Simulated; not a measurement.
A starting guess for CoGe:

```xyz
4
Lattice="2.2137 -5.8499 0.0000 2.2137 5.8499 0.0000 0.0000 0.0000 4.3627" Properties=species:S:1:pos:R:3 pbc="T T T"
Ge     2.2137    -0.7488     3.2720
Ge     2.2137     0.7488     1.0907
Co     2.2137    -4.1505     3.2720
Co     2.2137     4.1505     1.0907
```
Starting moments (μB, in the order of the atoms Ge Ge Co Co): 0.0 0.0 3.0 3.0.

Question: What pressure and largest force component does the unnamed program at the PBE level (PAW) find here?

Answer: -11.3 GPa and 0.49 eV/Å.

Question: Cell and atoms are relaxed under the start's symmetry. What changes?

Answer: The volume shrinks by 54.8 % and the energy changes by -1720 meV/atom; space group Cmcm. Structure at the end of this first relaxation, on a coarse k-mesh:
```xyz
4
Lattice="1.3993 -4.6259 0.0000 1.3993 4.6259 0.0000 0.0000 0.0000 3.9473" Properties=species:S:1:pos:R:3 pbc="T T T"
Ge     1.3993    -1.3045     2.9605
Ge     1.3993     1.3045     0.9868
Co     1.3993    -3.7895     2.9605
Co     1.3993     3.7895     0.9868
```

A made-up cell: these elements were put on the sites of a structure type; neither database checked (COD, Materials Project) lists it. Whether it is the stable phase at ambient conditions was not checked. The cell was relaxed with PBE under the symmetry of its start; its stability against distortions is not shown here. The workflow began spin-polarised and lost its moments.

Potentials: the later of the program's two PAW sets.
